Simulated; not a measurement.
The relaxed structure here is a generated cell of BP: the first start was made by placing the elements on the sites of a structure type, and the end was not matched to a known phase here, so it may be hypothetical. Known forms of BP include space group No. 216.

The end point of a relaxation of BP. The numbers are results of r2SCAN (plane waves to 500 eV, PAW, scalar-relativistic), not measurements.

```cif
data_B4P4
_chemical_formula_sum 'B4 P4'
_space_group_name_H-M_alt 'P 1'
_space_group_IT_number 1
_cell_length_a 4.98385
_cell_length_b 4.98385
_cell_length_c 4.98385
_cell_angle_alpha 107.717
_cell_angle_beta 107.717
_cell_angle_gamma 113.040
loop_
_space_group_symop_operation_xyz
  'x, y, z'
loop_
_atom_site_label
_atom_site_type_symbol
_atom_site_fract_x
_atom_site_fract_y
_atom_site_fract_z
_atom_site_occupancy
B1 B 0.75000 0.75000 0.00000 1
B2 B 0.25000 0.25000 0.00000 1
B3 B 0.25000 0.75000 0.50000 1
B4 B 0.75000 0.25000 0.50000 1
P1 P 0.16783 0.66783 0.83567 1
P2 P 0.33217 0.16783 0.50000 1
P3 P 0.66783 0.83217 0.50000 1
P4 P 0.83217 0.33217 0.16433 1
```

Question: Find the space group and the Wyckoff positions (tolerance 0.01 Å).

Answer: Space group I4/mcm (No. 140); a = 5.879 Å, b = 5.879 Å, c = 5.499 Å, α = 90.00°, β = 90.00°, γ = 90.00°

```tsv
atom	site	symmetry	x	y	z
B	4a	422	0.0000	0.0000	0.2500
B	4b	-42m	0.0000	0.5000	0.2500
P	8h	m.2m	0.1678	0.3322	0.0000
```

This is the AFLOW prototype AB_tI16_140_ab_h (B37, as in TlSe).

Question: Give the shortest distances between elements (the closest pairs, up to four, under 3.6 Å).

Answer: B–P 1.96 Å; B–B 2.75 Å; P–P 2.79 Å.

```yaml
volume_per_atom: 11.88 Å³
band_gap: zero (metallic)
Density of states at the Fermi level: about 0.31 states/eV/atom (0.05 eV Fermi–Dirac broadening, 12×12×12 k-mesh)
```

No spin polarisation in the result.

The run could not lose the symmetry of its start, so the end can be a saddle point.
